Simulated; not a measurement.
AuIr:
```
AuIr
1.0
    2.55262     0.00000     0.00000
    0.00000     4.72990     0.00000
    0.00000     0.00000    26.00000
Au Ir
1 1
Direct
  0.00000   0.00000   0.50000
  0.50000   0.50000   0.50000
```
The layer is periodic in x and y and isolated along z.

Relaxed with PBE.

Question: All from the unnamed program at the PBE level (PAW), unless another level is named. Give the electronic character.

Answer: metallic.

Question: And the gap with spin–orbit coupling?

Answer: none.

Question: Next, the work function?

Answer: 6.00 eV.

Space group Pmmm. The layer was typed in or built on a layer type; whether it exists free-standing was not checked. It is flat by the symmetry kept. Symmetry was held in the PBE relaxation; whether a distortion lowers the energy is not shown. No spin polarisation was allowed. Scalar-relativistic: spin–orbit coupling is off unless named, which matters more the heavier the elements.

Potentials: the later of the program's two PAW sets.
